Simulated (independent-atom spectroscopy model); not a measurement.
**Photoelectron survey of EuAl₂Ga₂**

Material: EuAl₂Ga₂, density 5.733 g/cm³ (from a DFT-relaxed cell). Simulated survey. Each area is atoms × Dirac-Hartree-Slater cross section × dipole angular factor (unpolarised light) × TPP-2M mean free path, with flat transmission and tabulated elemental binding energies, so there are no chemical shifts. The TPP-2M gap parameter is set to 0, which shortens the paths if the solid is an insulator. Listed are full shells bound by more than 14 eV, with kinetic energy above 150 eV and area above 1 % of the strongest (a doublet is listed only if both partners pass the cuts on binding and kinetic energy, and then whole if its stronger partner passes 1 %); Auger lines and the 2s levels of N, O and F are left out, and shallow levels are bands in real solids.

Input settings:

```yaml
task: "xps"
elements: ["Eu", "Al", "Ga"]
counts: [1, 2, 2]
density: 5.733   # g/cm^3
photon_energy: 1253.6   # eV
source_analyser_angle: 54.7   # deg
valence_electrons: 20
tpp_gap_parameter: 0.0   # eV
```

Conditions: photon energy 1253.6 eV, 54.7° between source and analyser.

Peaks as binding energy (eV) (assignment, relative intensity): 18.7 (Ga 3d, 50.4), 22.0 (Eu 5p, 13.3), 32.0 (Eu 5s, 4.6), 72.6 (Al 2p, 23.4), 100.0 (Ga 3p3/2, 77.5), 103.5 (Ga 3p1/2, 40.0), 117.8 (Al 2s, 27.3), 127.7 (Eu 4d5/2, 100.0), 133.0 (Eu 4d3/2, 68.8), 159.5 (Ga 3s, 37.0), 257.0 (Eu 4p3/2, 54.5), 284.0 (Eu 4p1/2, 24.1), 360.0 (Eu 4s, 19.6).

Q: How do the shares of the listed intensity compare with the atomic fractions?

A: Eu: 52.7 % of the intensity, 20.0 % of the atoms; Ga: 37.9 % of the intensity, 40.0 % of the atoms; Al: 9.4 % of the intensity, 40.0 % of the atoms. Subshell cross sections and mean free paths differ from peak to peak.
